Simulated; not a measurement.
TaP (I4_1md), relaxed with PBE (plane waves, PAW): a = 3.337 Å, b = 3.337 Å, c = 11.410 Å, α = 90.00°, β = 90.00°, γ = 90.00°.

| Quantity | Value |
|---|---|
| ΔH_f (eV/atom) | -0.97 |

**Question.** The same phase is relaxed and computed with r²SCAN in the same code. What are the cell and these values now?

**Answer.** a = b = 3.3233 Å, c = 11.3952 Å, α = β = γ = 90.00°.

* **ΔH_f (eV/atom)**: -1.03

Standing as an ambient phase not checked: TaP, I4_1md (Ta on 4a, P on 4a). All cells were relaxed under the symmetry of their starts (and spin orders); stability against distortions was not tested throughout. Rows with no word on spin ran without spin polarisation. Spin–orbit coupling is left out wherever it is not named.

Potentials: the later of the program's two PAW sets.

The program is a plane-wave DFT code.

Formation energies count from the lowest solids of the elements computed at the same level, not from gases.
